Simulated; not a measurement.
**MoS₂: 33S NMR of the central transition**

Cell: a COD entry, its atoms then relaxed with PBE in this cell.

Space group P6_3/mmc (No. 194); a = 3.1400, c = 12.5300 Å, γ = 120.00°.

| site | Wyckoff | site symmetry | x | y | z |
| --- | --- | --- | --- | --- | --- |
| Mo | 2c | -6m2 | 0.3333 | 0.6667 | 0.2500 |
| S | 4f | 3m. | 0.3333 | 0.6667 | 0.6245 |

One atom of each set is listed.

Level of theory: DFT, PBEsol, plane waves and PAW, scalar-relativistic, collinear spin, 420 eV cutoff, Γ-centred 16×16×4 k-points, Fermi–Dirac smearing 0.02 eV. Start moments as typed (μB): 2 on each Mo, none on the rest.

33S has I = 3/2 and Q = -69.40 mb (Pyykkö 2018); at 35.2 T its Larmor frequency is ν₀ = 115.2 MHz. Only the quadrupole interaction is simulated: positions count from each site's isotropic chemical shift, and J coupling is left out, as are shift anisotropy and dipolar coupling, which fast spinning averages.

Problem. Simulate the second-order pattern (fast magic-angle spinning, Gaussian broadening 2 kHz) of site S (3 Mo at 2.40 Å).

Solution. The calculation gives C_Q = 8.71 MHz and η = 0.00, so ν_Q = 4.36 MHz and the centre of gravity lies at -143 ppm (-16.5 kHz).

(offset (kHz), height): (-42.64, 0), (-40.96, 4), (-39.27, 6), (-37.59, 6), (-35.91, 6), (-34.23, 7), (-32.54, 7), (-30.86, 7), (-29.18, 8), (-27.50, 15), (-25.81, 71), (-24.13, 76), (-22.45, 55), (-20.77, 47), (-19.09, 44), (-17.40, 43), (-15.72, 43), (-14.04, 45), (-12.36, 48), (-10.67, 54), (-8.99, 66), (-7.31, 100), (-5.63, 78), (-3.94, 7)

An axis of threefold or higher order runs through S, so V_zz lies along it and η is zero.

The largest force is 0.3 eV/Å, so the atoms aren't at the calculated equilibrium and relaxing them would move these values. Without spin–orbit coupling (the program notes it for Mo) the gradients can shift by some per cent, and by up to a factor of two, as the program warns. The start moments die out, and the run ends without spin.

The run took 17 s of wall time (17 s of CPU time) and 0.8 GiB at its peak, on 1 thread of AMD EPYC 9R45 (Zen 5) (x86_64; 16 cores open to the job, memory cap 3.0 GiB, no GPU), a shared host with a load of 0.4 a core.
